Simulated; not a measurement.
Problem. NiTe2 (CdI2 type, P-3m1) is relaxed with PBE (plane waves, PAW). What lattice parameters of the conventional cell result?

Solution. a = 3.885 Å, c = 5.355 Å.

Problem. Give the free coordinates with the occupied sites.

Solution. In one choice of origin and axes:

```
atom  site  symmetry       x       y       z
----  ----  --------  ------  ------  ------
Ni      1a      -3m.  0.0000  0.0000  0.0000
Te      2d       3m.  0.3333  0.6667  0.2448
```

Problem. Is it a metal or does it have a gap at this level?

Solution. No gap at this level.

The workflow started from an entry of the Crystallography Open Database (COD). Whether it is the stable phase at ambient conditions was not checked. The PBE relaxation kept the symmetry of its start; its stability against distortions is not shown here. The workflow began spin-polarised and lost its moments. A crystal of weakly bound layers computed without a dispersion correction: the cell and the soft elastic constants depend strongly on that. Spin–orbit coupling is left out wherever it is not named.

Potentials: the later of the program's two PAW sets.
